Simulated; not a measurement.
Problem. Name crystals whose computed values (the unnamed program at the r²SCAN level (PAW)) fall in these windows: electron conductivity mass (mₑ) 1.2 to 1.6; gap (eV) 3.4 to 4.6.

Solution. 

| crystal | electron conductivity mass (mₑ) | gap (eV) |
|---|---|---|
| La2O3, La2O3 or Ni2Al3 type | 1.3 | 4.23 |
| HfO2, P2_1/c (Hf on 4e, O on 4e, O on 4e) | 1.4 | 4.59 |
| CdWO4, P2/c (Cd on 2f, W on 2e, O on 4g, O on 4g) | 1.6 | 3.40 |
Others may fit too.

Standing as an ambient phase not checked: CdWO4, P2/c (Cd on 2f, W on 2e, O on 4g, O on 4g). All cells were relaxed under the symmetry of their starts (and spin orders); stability against distortions was not tested throughout. Rows with no word on spin ran without spin polarisation. Spin–orbit coupling is left out wherever it is not named.

Potentials: the later of the program's two PAW sets.
